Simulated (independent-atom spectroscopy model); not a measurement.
Model calculation of the angle-resolved photoelectron peak ratio of a uniform film on a substrate, with effective attenuation lengths from TPP-2M inelastic mean free paths (nominal band gaps) corrected for elastic scattering by the single-scattering albedo, Dirac-Hartree-Slater cross sections, magic-angle geometry in the dipole approximation. Angles are from the surface normal. Film Si (2.19 g/cm³) on SrTiO₃ (5.12 g/cm³), photon energy 1486.7 eV, peaks Si 2s (film) and O 1s (substrate).

Attenuation lengths: 2.80 nm for the film peak in the film, 2.10 nm for the substrate peak in the film and 1.58 nm in the substrate.

Problem. The model is R = R∞·[1 − exp(−d/(L_f cos θ))]/exp(−d/(L_s cos θ)), with L_f and L_s the lengths of the film and substrate peaks in the film, and R∞ = 0.5408 the ratio of the two bulk signals. How thick is the film?

```tsv
emission angle (°)	film/substrate ratio
0	1.69
10	1.74
20	1.92
30	2.30
40	3.06
45	3.73
50	4.80
55	6.64
```

Solution. d = 3.2 nm. At normal emission 1 − exp(−d/L_f) = 0.681 and exp(−d/L_s) = 0.218, which gives R ≈ 1.69.
